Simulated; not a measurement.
Clean, relaxed (001) surface of MnIr, space group P4/mmm (No. 123) (top face towards +c; atoms held fixed, by place in the list: 1, 2, 3):

```yaml
crystal:
  lattice:
    - [2.78167, 0.00000, 0.00000]
    - [0.00000, 2.78167, 0.00000]
    - [0.00000, 0.00000, 25.81312]
  atoms:
    - { symbol: Mn, position: [0.50000, 0.50000, 0.32929] }
    - { symbol: Ir, position: [0.00000, 0.00000, 0.39757] }
    - { symbol: Mn, position: [0.50000, 0.50000, 0.46586] }
    - { symbol: Ir, position: [0.00000, 0.00000, 0.53374] }
    - { symbol: Mn, position: [0.50000, 0.50000, 0.60411] }
    - { symbol: Ir, position: [0.00000, 0.00000, 0.66622] }
```

Computed with DFT PBE, scalar-relativistic, plane waves, PAW. Plane waves to 420 eV, a k mesh through Γ of 10×10×1 on the computed 6-atom cell and Gaussian smearing (0.10 eV); collinear spin from starting moments 3.14 0 3.14 0 3.14 0 μB. The cell repeats along c with a dipole correction in the vacuum.

The adsorption energy is E(slab + adsorbate) − E(slab) − E(free adsorbate, spin-polarised where open-shell). With the adsorbate the cell is lengthened along c to keep the vacuum.

Question: N (atom) is put at the bridge (Ir-Ir) at (0.00, 0.50) site, one adsorbate per 7.7 Å². What structure does it relax to?

Answer: E_ads = -4.24 eV. Contacts: N–Ir 1.85 Å.

```yaml
crystal:
  lattice:
    - [2.78167, 0.00000, 0.00000]
    - [0.00000, 2.78167, 0.00000]
    - [0.00000, 0.00000, 27.81312]
  atoms:
    - { symbol: Mn, position: [0.50000, 0.50000, 0.30561] }
    - { symbol: Ir, position: [0.00000, 0.00000, 0.36898] }
    - { symbol: Mn, position: [0.50000, 0.50000, 0.43236] }
    - { symbol: Ir, position: [0.00000, 0.00000, 0.49403] }
    - { symbol: Mn, position: [0.50000, 0.50000, 0.55969] }
    - { symbol: Ir, position: [0.00000, 0.00000, 0.63070] }
    - { symbol: N, position: [0.00000, 0.50000, 0.67476] }
```

Each end is the local minimum or symmetric point that its start leads to.

Only parallel moments were tried here. Semilocal functionals without U can misjudge the magnetic state of such a slab.

Wall-clock times, where recorded: PBE single point, 44 s on one thread; PBE relaxation (3 runs, 6 to 7 atoms), 2.4 to 3.9 min each on 2 threads; PBE cell relaxation (2 atoms), 7.9 min on one thread. They ran on various AMD EPYC, Arm Neoverse and Intel Xeon processors (where recorded). Launch command of the longest: `dft run input.yaml --threads 1 --pin off --max-ram 2560MiB --backend cpu --events-out ev --progress --plain --runs-dir out`. Each time covers all that its run computed. Some hosts were shared with other jobs. The program was a development build.
